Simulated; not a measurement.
AlN (rock salt), relaxed with r²SCAN (plane waves, PAW): a = b = c = 4.0366 Å, α = β = γ = 90.00°.

```
Property                         Result
-------------------------------  ------
gap (eV)                           5.52
ΔH_f (eV/atom)                    -1.46
B₀ by P(V) fit (GPa)                276
electron conductivity mass (mₑ)    0.39
```

Q: The same phase is relaxed and computed with PBE in the same code. What are the cell and these values now?

A: a = b = c = 4.0698 Å, α = β = γ = 90.00°.

gap (eV): 4.44
ΔH_f (eV/atom): -1.19
B₀ by P(V) fit (GPa): 251
electron conductivity mass (mₑ): 0.39

Not the usual ambient phase: AlN, rock salt. All cells were relaxed under the symmetry of their starts (and spin orders); stability against distortions was not tested throughout.

Potentials: the earlier of the program's two PAW sets. The files were generated under PBE; for other functionals the program regenerates the frozen cores, and for LDA and PBEsol the local potential too.

The program is a plane-wave DFT code.

Formation energies count from the lowest solids of the elements computed at the same level, not from gases.
